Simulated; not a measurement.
MnGe₂P₄:
```xyz
7
Lattice="3.6114 0.0000 0.0000 -1.8057 3.1275 0.0000 0.0000 0.0000 45.0000" Properties=species:S:1:pos:R:3 pbc="T T F"
P      0.0000     2.0850    17.9404
Ge     1.8057     1.0425    19.0135
P      1.8057     1.0425    21.3520
Mn     0.0000     0.0000    22.5000
P      0.0000     2.0850    23.6480
Ge     0.0000     2.0850    25.9865
P      1.8057     1.0425    27.0596
```
The run is spin-polarised.
Free-standing layer in the xy plane with vacuum along z and no interaction between images.

Relaxed with PBE.

Q: All from PBE in a plane-wave PAW code, unless another level is named. Give the net moment.

A: 0.36 μB per atom.

Space group P-3m1 (MA2Z4 (octahedral core, outer Z over the far inner Z)-type). The layer was typed in or built on a layer type; whether it exists free-standing was not checked. The cell was relaxed with PBE under the symmetry of its start; its stability against distortions is not shown here. Magnetic state: ferromagnetic, lower than a stripe antiferromagnetic order on coarse meshes; no other order was compared, so it is not a proven ground state.

Potentials: the later of the program's two PAW sets.
